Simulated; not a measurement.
K$_{3}$Sb (Fm-3m), relaxed with PBE (plane waves, PAW): a = b = c = 8.5560 Å, α = β = γ = 90.00°.

| Item | Result |
|---|---|
| gap (eV) | 0.67 |
| ΔH_f (eV/atom) | -0.39 |
| B₀ by P(V) fit (GPa) | 13.1 |
| electron conductivity mass (mₑ) | 0.11 |

**Question.** The same phase is relaxed and computed with r²SCAN in the same code. What are the cell and these values now?

**Answer.** a = b = c = 8.453 Å, α = β = γ = 90.00°.

* **gap (eV)**: 1.34
* **ΔH_f (eV/atom)**: -0.54
* **B₀ by P(V) fit (GPa)**: 15.0
* **electron conductivity mass (mₑ)**: 0.16

Standing as an ambient phase not checked: K3Sb, Fm-3m (K on 4b, K on 8c, Sb on 4a). All cells were relaxed under the symmetry of their starts (and spin orders); stability against distortions was not tested throughout. Spin–orbit coupling is left out wherever it is not named.

Potentials: the later of the program's two PAW sets.

The program is a plane-wave DFT code.

Formation energies count from the lowest solids of the elements computed at the same level, not from gases.
